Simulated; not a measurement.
## TiHg: forces and stress of a distorted cell

System: model TiHg built from the rock-salt structure (cell doubled) and then distorted.

Level of theory: PBE (LAPW, all electrons, scalar relativity, no spin–orbit coupling, point nuclei). 1×2×2 (shift 0.0, 0.5, 0.5 mesh steps) k-points (coarse, not zone-converged), Fermi–Dirac occupations at kT = 0.15 eV. In metals such a mesh can move stress, forces and moments by their own size. The run is spin-unpolarised. Labels count atoms in the order given.

```
CELL_PARAMETERS angstrom
-5.52425 0.22014 5.63721
-0.14677 2.63565 2.78191
-2.88845 2.79868 -0.01626
ATOMIC_POSITIONS crystal
Hg 0.39048 0.60200 0.15778
Ti 0.67827 0.00678 0.70156
Hg 0.90879 0.47641 0.25942
Ti 0.16417 0.01080 0.73187
```

Forces (eV/Å): Hg1 (-2.462, -0.129, 0.218); Ti2 (0.537, 0.788, -0.543); Hg3 (-0.299, -0.272, 0.486); Ti4 (2.224, -0.387, -0.161).

Stress xx yy zz yz xz xy in GPa, positive in compression: 8.04 15.62 -0.34 0.48 -1.44 -3.50.

The all-electron free energy E − TS (its zero hangs on the relativistic scheme and nucleus) is -1114380.779 eV, the pressure is 7.77 GPa and the largest force is 2.475 eV/Å.

Switch to LDA (PW92), all else held.

Against PBE, the pressure falls by 7.90 GPa to -0.13 GPa, and the forces move by 0.180 eV/Å (r.m.s. over the atoms).

```json
{"atom": "Hg1", "Fx (eV/Å)": "-2.194", "Fy (eV/Å)": "-0.101", "Fz (eV/Å)": "0.243"}
{"atom": "Ti2", "Fx (eV/Å)": "0.479", "Fy (eV/Å)": "0.696", "Fz (eV/Å)": "-0.471"}
{"atom": "Hg3", "Fx (eV/Å)": "-0.349", "Fy (eV/Å)": "-0.253", "Fz (eV/Å)": "0.391"}
{"atom": "Ti4", "Fx (eV/Å)": "2.064", "Fy (eV/Å)": "-0.342", "Fz (eV/Å)": "-0.163"}
```
